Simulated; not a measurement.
AlRh3N:
```
CELL_PARAMETERS angstrom
      4.01024     0.00000     0.00000
      0.00000     4.01024     0.00000
      0.00000     0.00000     4.01024
ATOMIC_POSITIONS crystal
  Al 0.00000 0.00000 0.00000
  Rh 0.00000 0.50000 0.50000
  Rh 0.50000 0.00000 0.50000
  Rh 0.50000 0.50000 0.00000
  N  0.50000 0.50000 0.50000
```
The run is spin-polarised and ferromagnetic, with small parallel moments of about 0.15 μB on the Rh atoms (k-mesh 10×10×10).

Relaxed with r²SCAN. Special points in fractions of this cell's reciprocal vectors: Γ (0.000, 0.000, 0.000); X (0.000, 0.500, 0.000); M (0.500, 0.500, 0.000); R (0.500, 0.500, 0.500).

List the band energies nearest the Fermi level at these points for r²SCAN in a plane-wave PAW code.

In eV from the Fermi level; about four levels below and three above (degenerate sets whole), none deeper than 8.9 eV; points with the same levels are listed once.

```csv
k,below,above
Γ ↑,-0.23 -0.23 -0.23 -0.09,1.51 1.51 1.51
X ↑,-1.28 -0.76 -0.76 -0.23,2.45 2.56 4.91 4.91
M ↑,-1.95 -1.38 -0.81 0.00,0.49 0.49 3.12
R ↑,-1.55 -1.55 -0.36 -0.36 -0.36,2.24 2.24 2.24
Γ ↓,-2.07 -2.07 -2.07 -1.78 -1.78,0.04 0.05 0.05 0.05
X ↓,-1.90 -1.16 -0.50 -0.50,0.06 2.54 2.60
M ↓,-1.98 -1.68 -1.30 -0.76,0.26 0.69 0.69
R ↓,-1.47 -1.47 -0.15 -0.15 -0.15,2.43 2.43 2.43
```

Space group Pm-3m (anti-perovskite). The start of the workflow was typed in or built on a structure type; neither database checked (COD, Materials Project) lists it. Whether it is the stable phase at ambient conditions was not checked. The r²SCAN relaxation kept the symmetry of its start; its stability against distortions is not shown here. Spin order of the final state: ferromagnetic, the only order run, not a proven ground state. The moment is not converged with the k-mesh: it is 1.01 μB per cell at 6×6×6, 0.75 at 8×8×8 and 0.52 at 10×10×10 (the mesh used here), so the splitting between ↑ and ↓ levels is uncertain and may shrink on denser meshes. The volume moved by 18 % from the start of the relaxation. Other orbital occupations within this spin state were not tried. No Hubbard U is applied. Scalar-relativistic: spin–orbit coupling is off unless named, which matters more the heavier the elements.

Potentials: the later of the program's two PAW sets.
